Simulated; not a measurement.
TaAgO₃:
```yaml
crystal:
  lattice:
    - [2.73846, 1.58105, 4.60124]
    - [-2.73846, 1.58105, 4.60124]
    - [0.00000, -3.16210, 4.60124]
  atoms:
    - { symbol: Ta, position: [0.00000, 0.00000, 0.00000] }
    - { symbol: Ta, position: [0.50000, 0.50000, 0.50000] }
    - { symbol: Ag, position: [0.75000, 0.75000, 0.75000] }
    - { symbol: Ag, position: [0.25000, 0.25000, 0.25000] }
    - { symbol: O, position: [0.81786, 0.68214, 0.25000] }
    - { symbol: O, position: [0.18214, 0.31786, 0.75000] }
    - { symbol: O, position: [0.25000, 0.81786, 0.68214] }
    - { symbol: O, position: [0.75000, 0.18214, 0.31786] }
    - { symbol: O, position: [0.68214, 0.25000, 0.81786] }
    - { symbol: O, position: [0.31786, 0.75000, 0.18214] }
```

Relaxed with PBEsol. Special points in fractions of this cell's reciprocal vectors: Γ (0.000, 0.000, 0.000); T (0.500, 0.500, 0.500); H2 (0.755, 0.245, 0.500); H0 (0.500, -0.245, 0.245); L (0.500, 0.000, 0.000); S0 (0.373, -0.373, 0.000); S2 (0.627, 0.000, 0.373); F (0.500, 0.000, 0.500).

### Question
List the band energies nearest the valence-band maximum at these points for PBEsol with spin–orbit coupling (plane waves, PAW).

### Answer
In eV from the valence-band maximum; about four levels below and three above (degenerate sets whole), none deeper than 8.9 eV; points with the same levels are listed once.

| k | below | above |
|---|---|---|
| Γ | -0.27 -0.27 -0.15 -0.15 | 1.81 1.81 1.85 1.85 |
| T | -0.30 -0.30 -0.30 -0.30 | 3.29 3.29 3.29 3.29 |
| H2 | -0.22 -0.22 -0.20 -0.20 | 2.94 2.94 3.04 3.04 |
| L | -0.08 -0.08 -0.08 -0.08 | 3.27 3.27 3.27 3.27 |
| S0 | -0.27 -0.27 -0.10 -0.10 | 2.43 2.43 3.53 3.53 |
| F | -0.21 -0.21 -0.03 -0.03 | 1.71 1.71 3.58 3.58 |

Space group R-3c. The workflow started from a Materials Project entry (that database holds measured and hypothetical structures alike); the Crystallography Open Database copy checked does not list it. COD files the formula under space group No. 161, which lacks the inversion centre of this cell; the two may be different polymorphs or different assignments of one phase. Whether it is the stable phase at ambient conditions was not checked. Symmetry was held in the PBEsol relaxation; phonons on a q-mesh show no instability. No spin polarisation was allowed.

Potentials: the later of the program's two PAW sets.
